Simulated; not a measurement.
Given:

NaCuSe:
```cif
data_Cu2Na2Se2
_chemical_formula_sum 'Na2 Cu2 Se2'
_space_group_name_H-M_alt 'P4/nmm :1'
_space_group_IT_number 129
_space_group_name_Hall 'P 4ab 2ab -1ab'
_cell_length_a 4.05294
_cell_length_b 4.05294
_cell_length_c 6.82447
_cell_angle_alpha 90.000
_cell_angle_beta 90.000
_cell_angle_gamma 90.000
loop_
_space_group_symop_operation_xyz
  'x, y, z'
  '-y+1/2, x+1/2, z'
  '-x, -y, z'
  'y+1/2, -x+1/2, z'
  'x+1/2, -y+1/2, -z'
  '-y, -x, -z'
  '-x+1/2, y+1/2, -z'
  'y, x, -z'
  '-x+1/2, -y+1/2, -z'
  'y, -x, -z'
  'x+1/2, y+1/2, -z'
  '-y, x, -z'
  '-x, y, z'
  'y+1/2, x+1/2, z'
  'x, -y, z'
  '-y+1/2, -x+1/2, z'
loop_
_atom_site_label
_atom_site_type_symbol
_atom_site_symmetry_multiplicity
_atom_site_Wyckoff_symbol
_atom_site_fract_x
_atom_site_fract_y
_atom_site_fract_z
_atom_site_occupancy
Na1 Na 2 c 0.50000 0.00000 0.16204 1
Cu1 Cu 2 b 0.50000 0.50000 0.50000 1
Se1 Se 2 c 0.00000 0.50000 0.27716 1
```

This is the r²SCAN-relaxed structure.

Q: All from the unnamed program at the r²SCAN level (PAW), unless another level is named. Estimate the band gap.

A: 0.57 eV (direct).

Q: Next, the formation energy from the elements (no fitted shifts)?

A: -719 meV/atom.

Q: Give the valence-band maximum.

A: at Γ.

The first step of the workflow began from a Materials Project structure, measured or hypothetical; the Crystallography Open Database files this formula in space group No. 129, but the cells were not matched. Its standing as an ambient phase is unchecked. The r²SCAN relaxation kept the symmetry of its start; its stability against distortions is not shown here. No spin polarisation was allowed. The references are the lowest solids computed at this level, not always the standard phases. Scalar-relativistic: spin–orbit coupling is off unless named, which matters more the heavier the elements.

Potentials: the later of the program's two PAW sets.
